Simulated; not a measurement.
Input file for the program:

Input:
```yaml
crystal:
  lattice:
    - [2.5064423395, 0.0, 0.0]
    - [-1.2532211697, 2.1706427391, 0.0]
    - [0.0, 0.0, 6.6170785704]
  atoms:
    - { symbol: B, position: [0.3333333333, 0.6666666667, 0.25] }
    - { symbol: B, position: [0.6666666667, 0.3333333333, 0.75] }
    - { symbol: N, position: [0.3333333333, 0.6666666667, 0.75] }
    - { symbol: N, position: [0.6666666667, 0.3333333333, 0.25] }
kpoints:
  mp_grid: { grid: [13, 13, 4] }
  band_path:
    path:
      - [[0.0, 0.0, 0.0], [0.5, 0.0, 0.0], [0.3333333333, 0.3333333333, 0.0], [0.0, 0.0, 0.0], [0.0, 0.0, 0.5], [0.5, 0.0, 0.5], [0.3333333333, 0.3333333333, 0.5], [0.0, 0.0, 0.5]]  # Γ-M-K-Γ-A-L-H-A
      - [[0.5, 0.0, 0.5], [0.5, 0.0, 0.0]]  # L-M
      - [[0.3333333333, 0.3333333333, 0.5], [0.3333333333, 0.3333333333, 0.0]]  # H-K
      - [VBM, CBM]
    npoints: 12
basis: { xc_grid: 2 }
hamiltonian:
  xc: pbe
  dispersion: d3bj
  pseudopotentials: { kind: paw }
scf:
  n_extra_bands: 8
  convergence: { dr2_threshold: 0.0000000001 }
  occupations: { method: fixed }
checkpoint: { write: static.run }
output:
  forces: true
  stress: true
  eigenvalues: true
  cutoff_correction: 700 eV
  dos:
    e_range: [-15.0, 12.0]
    de: 0.05
    nscf_kmesh: { grid: [19, 19, 7] }
    projected: { site_lists: { cell: [B, N] } }
```

Output (shortened):

```
Pseudopotential: B, paw, valence charge 3
Pseudopotential: N, paw, valence charge 5
Functional definition: PBE
Crystal: 4 atoms, lattice volume = 36.001 Å³
Basis set: ecut = 420 eV, 713 PW (Γ), exchange–correlation on 36×36×90 points (8 copies of the dense FFT grid, shifted against one another)
Bands: 16, of which v1, the nominal top of the filled ones, is band 8 counted from 1 (7 counted from 0)
Symmetry: 24 space group operations
Space group: P63/mmc (ITA 194), of the structure as read, at distance tolerance 3.3e-5 Å
k-points: 63 of 676
SCF iter   1: F=—  HF=-1085.370799 eV  |F-HF|=—  |Δ(HF+E_count)|=         —  Δρ=1.47e-3  dr2=1.95e-4  ethr=1.77e-3  ⟨swp⟩=5.0  Hψ=4362  notcnv=0  defer=333
preconditioner: auto → none
SCF iter   2: F=—  HF=-1085.371935 eV  |F-HF|=—  |Δ(HF+E_count)|=   1.14e-3  Δρ=7.47e-4  dr2=3.98e-5  ethr=1.22e-6  ⟨swp⟩=2.0  Hψ=2122  notcnv=0  defer=378
SCF iter   3: F=—  HF=-1085.372232 eV  |F-HF|=—  |Δ(HF+E_count)|=   2.97e-4  Δρ=3.36e-4  dr2=8.56e-6  ethr=2.48e-7  ⟨swp⟩=2.0  Hψ=1441  notcnv=0  defer=357
SCF iter   4: F=—  HF=-1085.372304 eV  |F-HF|=—  |Δ(HF+E_count)|=   7.15e-5  Δρ=1.69e-5  dr2=3.26e-8  ethr=5.35e-8  ⟨swp⟩=2.0  Hψ=1451  notcnv=0  defer=304
SCF iter   5: F=—  HF=-1085.372305 eV  |F-HF|=—  |Δ(HF+E_count)|=   1.50e-6  Δρ=5.62e-6  dr2=4.10e-9  ethr=2.04e-10  ⟨swp⟩=2.0  Hψ=1323  notcnv=0  defer=135
SCF iter   6: F=-1085.372305 eV  HF=-1085.372305 eV  |F-HF|=1.27e-10  |Δ(HF+E_count)|=   2.20e-8  Δρ=6.67e-7  dr2=9.25e-11  ethr=1.00e-12  ⟨swp⟩=9.0  Hψ=5817  notcnv=0
SCF 1 converged in 6 iterations: F = -1085.372305 eV  dr2 = 9.25e-11
NSCF: frozen V_eff on 28 k-points
NSCF: frozen V_eff on 28 k-points
NSCF: frozen V_eff on 28 k-points
NSCF: frozen V_eff on 8 k-points
NSCF: frozen V_eff on 8 k-points
NSCF: frozen V_eff on 26 k-points
NSCF: frozen V_eff on 11 k-points
NSCF: frozen V_eff on 18 k-points
NSCF: frozen V_eff on 15 k-points
NSCF: frozen V_eff on 18 k-points
NSCF: frozen V_eff on 14 k-points
NSCF: frozen V_eff on 10 k-points
NSCF: frozen V_eff on 13 k-points
NSCF: frozen V_eff on 12 k-points
NSCF: frozen V_eff on 7 k-points
NSCF: frozen V_eff on 7 k-points
NSCF: frozen V_eff on 5 k-points
NSCF: frozen V_eff on 2 k-points
NSCF: frozen V_eff on 124 k-points
NSCF: frozen V_eff on 160 k-points
SCF converged after 6 iterations
Free energy (F): -1085.372305 eV
Harris-Foulkes:  -1085.372305 eV  (|F-HF|=1.27e-10)
Internal energy: -1085.372305 eV  (E = F + TS)
E sigma→0 (E₀):  -1085.372305 eV
Estimated correction to a cutoff of 700 eV: -0.013392 eV
Fermi energy:    4.811069 eV
--- Per-component energies (eV) ---
  E_band       = -37.521527
  E_kinetic    = 366.651132
  E_local      = -689.013830  (includes V_loc(G=0)·N_el)
  E_nonlocal   = 115.602284
  E_hartree    = 221.836603
  E_xc         = -184.393570
  E_vxc        = -228.773493  (∫ρ·V_xc dr)
  E_paw        = -413.613629  (= ΣΔE_a)
  E_vpaw       = -45.661161  (= ΣTr[D̂ρ^β])
  E_aug_tail   = 0.000205  (compensation charges beyond the density's cutoff)
  E_ewald      = -501.875510
  E_disp       = -0.565990  (pairwise vdW)
  E_smearing   =  0.000000  (= −TS)
  E_closure    = 0.000000  (closes the sum)
  Σ components = -1085.372305   (vs F -1085.372305, Δ=0.00e0)
  [band-id]    e_kinetic+e_local+e_nonlocal+2·e_hartree+e_vxc+e_vpaw+e_augmentation_tail = -37.521658   (vs E_band -37.521527, Δ=-1.31e-4)
--- Forces (eV/Å), atoms counted from 1 ---
  atom   1  B      0.00000000     0.00000000     0.00000000
  atom   2  B      0.00000000     0.00000000     0.00000000
  atom   3  N      0.00000000     0.00000000     0.00000000
  atom   4  N      0.00000000     0.00000000     0.00000000
  max |Σ_I F_I| component: 2.78e-17 eV/Å
--- Stress (GPa, compression-positive) ---
       -0.005301       0.000000       0.000000
        0.000000      -0.005301       0.000000
        0.000000       0.000000      -0.016660
  P = ⅓ Tr σ = -0.0091 GPa (-0.091 kbar)
--- Band table (eV; the first three rows and the last of 63) ---
  k-point 0: bands = ["-13.0175", "-12.7149", "-1.4492", "0.7134", "3.4320", "3.4320", "3.4695", "3.4695", "10.0494", "15.1112", "16.3139", "16.3139", "16.4408", "16.4408", "16.9437", "17.7481"]
  k-point 1: bands = ["-12.9754", "-12.7617", "-1.1858", "0.3217", "3.4377", "3.4377", "3.4648", "3.4648", "10.7548", "14.2213", "16.3325", "16.3325", "16.4218", "16.4218", "17.2018", "17.6853"]
  k-point 2: bands = ["-12.8711", "-12.8711", "-0.4929", "-0.4929", "3.4510", "3.4510", "3.4510", "3.4510", "12.4277", "12.4277", "16.3767", "16.3767", "16.3767", "16.3767", "17.5027", "17.5027"]
  k-point 62: bands = ["-9.2739", "-9.2739", "-3.1823", "-3.1823", "-2.1640", "-2.1640", "4.6544", "4.6544", "9.4874", "9.4874", "16.8621", "16.8621", "18.5394", "18.5394", "21.7132", "21.7132"]
```

Cost: very roughly 11 core-seconds on shared cores.

Space group P6_3/mmc. The cell was relaxed with PBE+D3(BJ) under the symmetry of its start; phonons on a q-mesh show no instability.

Potentials: the later of the program's two PAW sets.

The program is a plane-wave DFT code.
